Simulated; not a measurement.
Input:

BaO:
```yaml
crystal:
  lattice:
    - [0.00000, 2.78672, 2.78672]
    - [2.78672, 0.00000, 2.78672]
    - [2.78672, 2.78672, 0.00000]
  atoms:
    - { symbol: Ba, position: [0.00000, 0.00000, 0.00000] }
    - { symbol: O, position: [0.50000, 0.50000, 0.50000] }
```

This is the PBE-relaxed structure.

All from PBE in a plane-wave PAW code, unless another level is named. Predict the electron effective mass.

0.40, 0.40, 1.2 mₑ (principal values).

Give the formation energy from the elements (no fitted shifts).

-2.51 eV/atom.

Next, the HSE06 gap on the PBE cell?

3.37 eV.

Give the valence-band maximum.

at X.

Space group Fm-3m (rock salt). The cell was relaxed with PBE under the symmetry of its start; phonons on a q-mesh show no instability. The references are the lowest solids computed at this level, not always the standard phases (solids in place of the gases). Spin–orbit coupling is left out wherever it is not named.

Potentials: the later of the program's two PAW sets.
